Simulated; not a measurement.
Data:

BN:
```
BN
1.0
    2.50502     0.00000     0.00000
   -1.25251     2.16941     0.00000
    0.00000     0.00000     6.66458
B N
2 2
Cartesian
  0.00000   0.00000   4.99843
  0.00000   0.00000   1.66614
  1.25251   0.72314   1.66614
  0.00000   1.44627   4.99843
```

This is the PBE+D3(BJ)-relaxed structure. Tensor components refer to the Cartesian frame of this cell.

All from PBE+D3(BJ) in a plane-wave PAW code, unless another level is named. Predict the formation energy from the elements (no fitted shifts).

-1.24 eV/atom.

Predict the band gap.

3.63 eV (smallest direct gap 3.65 eV).

Give the weight of the conduction-edge state by species (Voronoi cells).

B 83 %, N 17 %.

Predict the valence-band maximum.

off the standard path, at k = (0.312, 0.333, 0.000).

What about the conduction-band minimum?

at K (2 equivalent valleys).

Space group P6_3/mmc. The workflow started from a Materials Project entry (that database holds measured and hypothetical structures alike). Its sites differ from those of the usual phase in this space group: another stacking or structure type. Symmetry was held in the PBE+D3(BJ) relaxation; whether a distortion lowers the energy is not shown. The references are the lowest solids computed at this level, not always the standard phases (solids in place of the gases).

Potentials: the earlier of the program's two PAW sets.
